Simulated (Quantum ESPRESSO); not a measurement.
pw.x input (Quantum ESPRESSO 7.5; PBE, PseudoDojo standard norm-conserving files, scalar-relativistic):

```
&CONTROL
  calculation = 'scf'
  pseudo_dir = './pseudo'
  outdir = './out'
  tprnfor = .true.
  tstress = .true.
/
&SYSTEM
  ibrav = 0
  nat = 3
  ntyp = 2
  ecutwfc = 80.0
  ecutrho = 320.0
  occupations = 'smearing'
  smearing = 'fd'
  degauss = 0.002
  nbnd = 17
  assume_isolated = '2D'
/
&ELECTRONS
  conv_thr = 3e-10
/
ATOMIC_SPECIES
S 32.0600 S.upf
Mo 95.9500 Mo.upf
CELL_PARAMETERS angstrom
  3.154295692295   0.000000000000   0.000000000000
 -1.577147846147   2.731700200575   0.000000000000
  0.000000000000   0.000000000000  16.100000000000
ATOMIC_POSITIONS crystal
S   0.666666667000   0.333333333000  -0.097365046600
S   0.666666667000   0.333333333000   0.097365046600
Mo   0.000000000333   0.000000000000  -0.000000000000
K_POINTS automatic
12 12 1 0 0 0
```

End of the output:

```
     total energy              =    -184.76664895 Ry
     estimated scf accuracy    <       0.00000021 Ry
     total energy              =    -184.76664898 Ry
     estimated scf accuracy    <          1.3E-09 Ry
     total energy              =    -184.76664899 Ry
     estimated scf accuracy    <          1.1E-09 Ry
[...]
     the Fermi energy is    -4.7799 ev
!    total energy              =    -184.76664899 Ry
     estimated scf accuracy    <          1.1E-10 Ry
     smearing contrib. (-TS)   =      -0.00000000 Ry
     internal energy E=F+TS    =    -184.76664899 Ry
     The total energy is F=E-TS. E is the sum of the following terms:
     one-electron contribution =   -1426.17637665 Ry
     hartree contribution      =     708.74291783 Ry
     xc contribution           =     -33.24170427 Ry
     ewald contribution        =     565.90851410 Ry
     convergence has been achieved in  11 iterations
     Forces acting on atoms (cartesian axes, Ry/au):
     atom    1 type  1   force =     0.00000000    0.00000000   -0.00417859
     atom    2 type  1   force =     0.00000000   -0.00000000    0.00417859
     atom    3 type  2   force =     0.00000000    0.00000000    0.00000000
     Total force =     0.005909     Total SCF correction =     0.000028
```
In a gapped system the printed Fermi energy is only some level inside the gap.

Spin-orbit coupling is not included.

Geometry relaxed with PBE+D3(BJ).
